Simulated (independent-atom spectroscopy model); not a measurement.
Calculated thin-foil intensities (RBEB ionisation, xraylib yields and rates) for an ideal detector. Only a fixed set of main lines is modelled (Kα, Kβ; from Sc Lℓ, Lη, Lα, Lβ1-4,6,15, Lγ1-3; from Gd Mα and Mβ, which are rough), and Siegbahn partners within 80 eV are merged at their weighted mean. Lines under 0.5 % are left out. Conditions: 80 keV beam, spectrum up to 20 keV.

Q: Which composition gives this spectrum?

| energy (keV) | relative intensity |
| --- | --- |
| 0.183 | 9.9 |
| 0.525 | 100.0 |
| 1.902 | 1.9 |
| 1.996 | 0.55 |
| 2.166 | 49.3 |
| 2.257 | 17.7 |
| 2.329 | 4.0 |
| 2.367 | 1.2 |
| 2.664 | 0.60 |
| 3.313 | 43.7 |
| 3.590 | 5.1 |
| 16.521 | 5.6 |
| 16.615 | 10.6 |
| 18.617 | 2.7 |

In this model the signal per atom, relative to the largest, is 0.303 for the peak at 0.183, 0.507 for the peak at 0.525, 1.00 for the peak at 2.166, 0.887 for the peak at 3.313.

A. K₂Nb₂B₂O₅
B. K₂Nb₂B₄O₁₁
C. K₃Nb₃B₂O₁₂
D. KNbB₂O₆

A: C. Assignments: 0.183 B Kα1,2, 0.525 O Kα1,2, 1.902 Nb Lℓ, 1.996 Nb Lη, 2.166 Nb Lα1,2, 2.257 Nb Lβ1, 2.329 Nb Lβ3,4, 2.367 Nb Lβ2,15, 2.664 Nb Lγ2,3, 3.313 K Kα1,2, 3.590 K Kβ1,3, 16.521 Nb Kα2, 16.615 Nb Kα1, 18.617 Nb Kβ1,3. Intensity over signal per atom gives B 9.9/0.303 ≈ 33, O 100.0/0.507 ≈ 200, Nb 49.3/1.00 ≈ 49, K 43.7/0.887 ≈ 49, in the ratio 2 : 12 : 3 : 3.
